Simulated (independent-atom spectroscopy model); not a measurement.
X-ray reflectivity of TiSi₂ / Si

Simulated: specular X-ray reflectivity by Parratt recursion with Névot-Croce roughness and Henke factors; no beam divergence or background; θ is the grazing angle of incidence, not 2θ. Photon energy 17479.3 eV; layers from the top.

```csv
layer,density (g/cm³),thickness (nm),roughness of its top (nm)
TiSi₂,3.71,5.22,0.94
Si,2.33,substrate,0.67
```

```csv
θ (°),log₁₀ R
0.1,-0.02
0.15,-1.08
0.2,-1.63
0.25,-2.16
0.3,-2.74
0.35,-3.46
0.4,-4.29
0.45,-4.43
0.5,-4.34
0.55,-4.44
0.6,-4.69
0.65,-5.10
0.7,-5.69
0.75,-6.64
0.8,-7.55
0.85,-6.88
0.9,-6.81
0.95,-6.97
1,-7.27
1.05,-7.68
1.1,-8.14
1.15,-8.53
1.2,-8.79
```

The reflectivity stays below one half from 0.15° on. Away from its ends the grid shows 2 minima deeper than 0.02 in log₁₀ R, and log₁₀ R is -8.8 at 1.2°.
